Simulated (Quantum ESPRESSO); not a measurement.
# Where does N sit best among Ge sites?

These are calculations, not measurements. They come from pw.x of Quantum ESPRESSO 7.5, a plane-wave density functional program, with PseudoDojo standard norm-conserving files (v0.5 for PBE, v0.4.1 for LDA and PBEsol). The cells are made up: elements, strain and atom displacements were drawn at random, and nothing was relaxed. There is no spin polarisation, spin-orbit coupling or dispersion term.

The cell has 8 sites of a zincblende or diamond lattice. Sites 1 to 4 hold X X X X; sites 5 to 8 hold Ge Si Si Si. Cell vectors in Å: (5.811, 0.070, -0.034); (0.070, 5.766, 0.020); (-0.034, 0.020, 5.769). Settings: PBE, cutoff 1143 eV, 6 x 6 x 6 k mesh shifted by half a step, Fermi-Dirac smearing of 0.1 eV.

In each run one of the sites marked X holds N and the others hold Ge; cell and positions stay the same. E is the free energy of the cell.

```
site of the guest,first shell,mean distance (Å),E above the lowest (eV),P (GPa),force on the guest (eV/Å)
1,GeSi3,2.496,0.125,-8.63,0.332
2,GeSi3,2.490,0.000,-8.80,0.251
3,GeSi3,2.534,0.318,-8.16,0.454
4,GeSi3,2.509,0.065,-8.70,0.342
```

A rerun of one of these cells at 1437 eV and k mesh 8 x 8 x 8 moved values by no more than 0.004 eV in the cell's energy, 0.03 GPa in stress and 0.008 eV/Å in force.

## Reading the table

Site 2 is lowest, by 0.065 eV, over three times the rerun's bound. A straight line of energy against the mean distance has a slope of 6.3 ± 2.2 eV/Å, so these few sites cannot settle whether the distance sets the order. The positions are random and not relaxed, so the differences hold for this frozen cell and are not site preferences of a real crystal.